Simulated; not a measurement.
**Is this NaCuH₃ stable against decomposition?**

Method: DFT PBE, scalar-relativistic, plane waves, PAW. All cells share a 420 eV cutoff and Γ-centred k meshes spaced at most about 0.3 Å⁻¹ (about 0.25 or finer for metals, 2π included). No spin polarisation.

The zero of energy is the elements' standard structures at the same level (H₂ as a molecule); no fitted shifts are applied.

These are static total energies at zero pressure. With hydrogen, zero-point motion can shift formation energies by some tens of meV/atom.

The competitors are the elements and 3 reference phases of this chemical system (from databases or known types: CuH, NaCu, NaH), relaxed at the same level; other known phases may be missing.

The candidate was reached from: YMnO3 type (P6_3/mmc).

```xyz
10
Lattice="3.3335 0.0000 0.0000 -1.6667 2.8869 0.0000 0.0000 0.0000 10.3688" Properties=species:S:1:pos:R:3 pbc="T T T"
Na    0.0000    0.0000    5.1844
Na    0.0000    0.0000    0.0000
Cu    1.6667    0.9623    7.7766
Cu    0.0000    1.9246    2.5922
H     0.0000    1.9246    4.1290
H     1.6667    0.9623    9.3134
H     1.6667    0.9623    6.2398
H     0.0000    1.9246    1.0554
H     0.0000    0.0000    2.5922
H     0.0000    0.0000    7.7766
```

The lowest competing mixture at this composition:

```tsv
phase	space group	source	share of atoms	ΔE_f (eV/atom)
Cu	-	element	0.2000	-0.0001
H₂ gas	-	element	0.4000	0.000
NaH	Fm-3m (No. 225)	COD	0.4000	-0.196
```

The lowest database cell of Cu (-0.0001) lies slightly below the reference, hence the non-zero entry.

Problem. What are the hull's energy here, the candidate's formation energy and its margin?

Solution. The hull lies at -0.078 eV/atom, the weighted sum of the last column. The candidate has 0.088 eV/atom, which is 166 meV/atom above it. The candidate matches no cell in the subsets of the Crystallography Open Database and the Materials Project at hand. At finite temperature the entropy of the gas favours decomposition further.
